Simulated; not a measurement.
Si₃N₄ in space group Fd-3m (No. 227; Si on 16c, Si on 8b, N on 32e) under volume change, the unnamed program at the PBE level (PAW), shape and atoms relaxed at each volume.

```json
[
 {"V (Å³/atom)": "7.677", "E − E(relaxed) (meV/atom)": "…", "P (GPa)": "…", "gap on the k-mesh (eV)": "…"},
 {"V (Å³/atom)": "7.931", "E − E(relaxed) (meV/atom)": "31.0", "P (GPa)": "20.66", "gap on the k-mesh (eV)": "3.59"},
 {"V (Å³/atom)": "8.184", "E − E(relaxed) (meV/atom)": "7.3", "P (GPa)": "9.53", "gap on the k-mesh (eV)": "3.46"},
 {"V (Å³/atom)": "8.437", "E − E(relaxed) (meV/atom)": "0.0", "P (GPa)": "0.00", "gap on the k-mesh (eV)": "3.34"},
 {"V (Å³/atom)": "8.690", "E − E(relaxed) (meV/atom)": "…", "P (GPa)": "…", "gap on the k-mesh (eV)": "…"},
 {"V (Å³/atom)": "8.943", "E − E(relaxed) (meV/atom)": "25.1", "P (GPa)": "-15.12", "gap on the k-mesh (eV)": "3.12"},
 {"V (Å³/atom)": "9.196", "E − E(relaxed) (meV/atom)": "53.8", "P (GPa)": "-21.05", "gap on the k-mesh (eV)": "3.01"}
]
```

Question: Complete the blanks.

Answer: 
- 7.677, E − E(relaxed) (meV/atom): 73.6
- 7.677, P (GPa): 33.66
- 7.677, gap on the k-mesh (eV): 3.72
- 8.690, E − E(relaxed) (meV/atom): 6.6
- 8.690, P (GPa): -8.15
- 8.690, gap on the k-mesh (eV): 3.23

Question: What does a third-order Birch–Murnaghan fit give for V₀, B₀ and B′?

Answer: V₀ = 8.44 Å³/atom, B₀ = 293 GPa, B′ = 4.2.

Question: How does the gap respond to pressure near equilibrium?

Answer: dE_g/d ln V ≈ -3.9 eV, so dE_g/dP = −(dE_g/d ln V)/B₀ ≈ 13 meV/GPa (for the gap sampled on this mesh).

The PBE relaxation kept the symmetry of its start.

Potentials: the earlier of the program's two PAW sets.
